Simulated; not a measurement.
**PbSe with Mg replacing Pb: gradients before and after relaxing the atoms**

Start: a supercell of PbSe (rock salt type, Fm-3m) built from a structure deposited in the COD, with all atoms left at the host's positions.

Space group Fm-3m (No. 225); a = 18.3639 Å.

```
site  Wyckoff  site symmetry       x       y       z
  Mg       4a           m-3m  0.0000  0.0000  0.0000
 Pb2      48h           m.m2  0.1667  0.1667  0.0000
 Pb5      32f            .3m  0.3333  0.1667  0.1667
Pb15      24e           4m.m  0.5000  0.5000  0.3333
Se28      32f            .3m  0.1667  0.1667  0.1667
Se30      24e           4m.m  0.5000  0.5000  0.1667
Se32      48i           m.m2  0.5000  0.3333  0.3333
Se41       4b           m-3m  0.5000  0.5000  0.5000
```

One atom of each set is listed; the run and its k-mesh use a cell of 54 atoms with edges of 12.99, 12.99, 12.99 Å.

Method: Kohn–Sham DFT, PBE, plane waves and PAW, scalar-relativistic, 420 eV cutoff, Γ-centred 2×2×2 k-points, Fermi–Dirac smearing 0.01 eV.

The largest force at the start is 0.67 eV/Å. Relaxing the ions at fixed cell moves them by 0.212 Å at most (atom 34, Se) and 0.073 Å rms.

```json
{"site": "Mg", "moved (Å)": "0.000", "first shell before": "6 Se at 3.06 Å", "first shell after": "6 Se at 2.85 Å", "V_zz before (10²¹ V/m²)": "0.00", "η before": "–"}
{"site": "Pb2", "moved (Å)": "0.031", "first shell before": "6 Se at 3.06 Å", "first shell after": "6 Se at 3.04–3.09 Å", "V_zz before (10²¹ V/m²)": "0.62", "η before": "0.75"}
{"site": "Pb5", "moved (Å)": "0.001", "first shell before": "6 Se at 3.06 Å", "first shell after": "6 Se at 3.06 Å", "V_zz before (10²¹ V/m²)": "0.035", "η before": "0.00"}
{"site": "Pb15", "moved (Å)": "0.036", "first shell before": "6 Se at 3.06 Å", "first shell after": "6 Se at 3.05–3.24 Å", "V_zz before (10²¹ V/m²)": "3.22", "η before": "0.00"}
{"site": "Se28", "moved (Å)": "0.004", "first shell before": "6 Pb at 3.06 Å", "first shell after": "6 Pb at 3.06 Å", "V_zz before (10²¹ V/m²)": "0.021", "η before": "0.00"}
{"site": "Se30", "moved (Å)": "0.212", "first shell before": "5 Pb at 3.06 Å, 1 Mg at 3.06 Å", "first shell after": "1 Mg at 2.85 Å, 5 Pb at 3.04–3.24 Å", "V_zz before (10²¹ V/m²)": "-0.29", "η before": "0.00"}
{"site": "Se32", "moved (Å)": "0.009", "first shell before": "6 Pb at 3.06 Å", "first shell after": "6 Pb at 3.05–3.09 Å", "V_zz before (10²¹ V/m²)": "-0.094", "η before": "0.54"}
```

**Question.** What are V_zz and η after the relaxation?

**Answer.** 

| site | V_zz after | η after | change of V_zz |
| --- | --- | --- | --- |
| Mg | 0.00 | – | 0.00 |
| Pb2 | 1.21 | 0.07 | – |
| Pb5 | -0.026 | 0.00 | -0.06 |
| Pb15 | 10.52 | 0.00 | +7.30 |
| Se28 | 0.40 | 0.00 | +0.38 |
| Se30 | -3.67 | 0.00 | -3.38 |
| Se32 | -0.94 | 0.91 | -0.85 |

The largest change of V_zz along a kept axis is on Pb15, from 3.22 to 10.52. Small gradients that grow severalfold: Se30 (-0.29 to -3.67). V_zz changes sign on Pb5 (same axis). On Pb2 the largest principal value lies along another axis in the second run, so the two V_zz can't be compared directly. Other sites without a gradient aren't listed.

The defect repeats with the cell of 54 atoms, so it feels its images: sites between two images don't show the values beside a lone defect, and zeros or small values of η there can come from the images' arrangement. Spin–orbit coupling is left out, which by the program's warning shifts gradients at and beside heavy atoms such as Pb by some per cent, and by up to a factor of two. With a gap of 0.4 eV on this mesh, small gradients can still move by 0.1 × 10²¹ V/m² or more as the k-mesh gets denser.
Before: The neighbours have not yet relaxed around the defect (largest force 0.67 eV/Å), so a real crystal will differ.
After: The relaxation keeps the site symmetry m-3m of the start, so the impurity can't leave its site; a start off the site could end lower.

Of two timed runs behind this (inputs of 54 atoms), the shorter took 59 s of wall time and the longer 2.4 min, on 4 threads of Intel Xeon Platinum 8488C (Sapphire Rapids). Launch command: `dft run input.yaml --threads 4 --pin off --max-ram 10240MiB --backend cpu --events-out ev --progress --plain --runs-dir out`. The machines were shared, so the times are rough. The program was a development build.
